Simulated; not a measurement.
Data:

MoW (rock salt, space group No. 225), a = 5.1799 Å, b = 5.1799 Å, c = 5.1799 Å, α = 90.00°, β = 90.00°, γ = 90.00°; the cell used has 2 atoms.

This is the PBEsol-relaxed structure.

### Question
All from PBEsol in a plane-wave PAW code, unless another level is named. Predict the density of states at the Fermi level.

### Answer
1.2 states/eV per atom (mean over ±0.08 eV).

### Question
Give the formation energy from the elements (no fitted shifts).

### Answer
1.36 eV/atom.

### Question
What about the gap with spin–orbit coupling?

### Answer
none (metallic).

Space group Fm-3m (rock salt). The start of the workflow was typed in or built on a structure type; neither database checked (COD, Materials Project) lists it. Its standing as an ambient phase is unchecked. The PBEsol relaxation kept the symmetry of its start. At this level the phase is mechanically unstable. The run is not spin-polarised. Its formation energy is positive at this level, so the cell may be metastable or incomplete. The references are the lowest solids computed at this level, not always the standard phases. Scalar-relativistic: spin–orbit coupling is off unless named, which matters more the heavier the elements.

Potentials: the earlier of the program's two PAW sets. The files were generated under PBE; for other functionals the program regenerates the frozen cores, and for LDA and PBEsol the local potential too.
